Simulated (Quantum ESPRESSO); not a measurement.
# Kohn-Sham bands of Rb$_{2}$S (anti-fluorite)

```
CELL_PARAMETERS angstrom
      0.00000     3.88866     3.88866
      3.88866     0.00000     3.88866
      3.88866     3.88866     0.00000
ATOMIC_POSITIONS crystal
  Rb 0.75000 0.75000 0.75000
  Rb 0.25000 0.25000 0.25000
  S  0.00000 0.00000 0.00000
```

Cell from Materials Project (mp-8041), symmetrised, no further relaxation. COD (Crystallography Open Database) has the formula in 2 space groups, this one among them (matched by group alone). Computed values, not measurements, from PBEsol: Quantum ESPRESSO (norm-conserving PseudoDojo potentials, cutoff 42 Ry, spinors with spin-orbit coupling) on a Γ-centred 6×6×6 mesh, then Wannier90. Density: 8×8×8 mesh, cold smearing 0.01 Ry.

**Question.** List the Kohn-Sham levels between −8 and 4.9 eV relative to the valence-band maximum at the high-symmetry points, as a band run of pw.x on that density gives them (levels within 2 meV counted together).

**Answer.** 
| point | k (reciprocal lattice) | levels (eV) |
|---|---|---|
| Γ | 0.000 0.000 0.000 | -0.43 (×2), -0.36 (×4), 1.92 (×2), 4.64 (×4) |
| X | 0.500 0.000 0.500 | -0.79 (×2), -0.01 (×2), 0.00 (×2), 3.17 (×2), 4.68 (×2) |
| U | 0.625 0.250 0.625 | -0.58 (×2), -0.17 (×2), -0.05 (×2), 3.30 (×2), 4.83 (×2) |
| K | 0.375 0.375 0.750 | -0.58 (×2), -0.17 (×2), -0.05 (×2), 3.30 (×2), 4.83 (×2) |
| L | 0.500 0.500 0.500 | -0.52 (×2), -0.20 (×2), -0.14 (×2), 4.05 (×2), 4.64 (×2) |
| W | 0.500 0.250 0.750 | -0.41 (×2), -0.37 (×2), -0.01 (×2), 3.31 (×2) |
